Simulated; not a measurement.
# zincblende-structured PaS

Method: PBEsol, scalar-relativistic; collinear spin; PAW, 420 eV, 10×10×10 k-mesh, Gaussian smearing of 0.05 eV; PAW files: the program's generated set soft_2.

```xyz
2
Lattice="0.0000 3.0382 3.0382 3.0382 0.0000 3.0382 3.0382 3.0382 0.0000" Properties=species:S:1:pos:R:3 pbc="T T T"
Pa    0.0000    0.0000    0.0000
S     1.5191    1.5191    1.5191
```

This is a trial structure: such lanthanide and actinide compounds mostly take the rock-salt structure.

Magnetic state: ferromagnetic, site spin moments Pa 0.65 μB.

Cell and atoms are those of this level's equilibrium.

The cell has space group F-43m (read at 0.01 Å). In it the stress is 0.00, 0.00, 0.00, 0.00, 0.00, 0.00 GPa and the largest force component 0.000 eV/Å. Each change below starts from this cell, without further relaxation. Stress is in GPa, positive in compression, in the order xx, yy, zz, yz, xz, xy; energies are counted from the cell above and are free energies with the smearing's entropy, which match forces and stress in a metal.

Problem. What happens when atom 1 (Pa) is moved by 0.02 Å along y?

Solution. The energy changes by 1.1 meV per cell, and the force on it along the shift is -0.109 eV/Å (−F/u = 5.47 eV/Å²). Stress: 0.01, 0.00, 0.01, 0.00, 0.73, 0.00.
```tsv
atom	Fx (eV/Å)	Fy	Fz
Pa1	0.000	-0.109	0.000
S2	0.000	0.109	0.000
```
In a harmonic crystal the energy would rise by −½F·u = ½ × 5.47 × 0.02² eV = 1.1 meV, which matches.

1 further change ended in another electronic state and is left out.

These numbers lack spin–orbit coupling. The run wasn't fully tested for a lower electronic state. Site moments are of spin, integrated over atomic spheres. No antiparallel order was tried.

Timing: of two timed runs behind this (inputs of 2 atoms), the shorter took 22 s of wall time and the longer 24 s, on 4 threads of Arm Neoverse N1. Among them: PBEsol single point, 24 s. Launch command: `dft run input.yaml --threads 4 --pin off --max-ram 4096MiB --backend cpu --events-out ev --progress --plain --runs-dir out`. The hosts were shared, and the program was a development build.
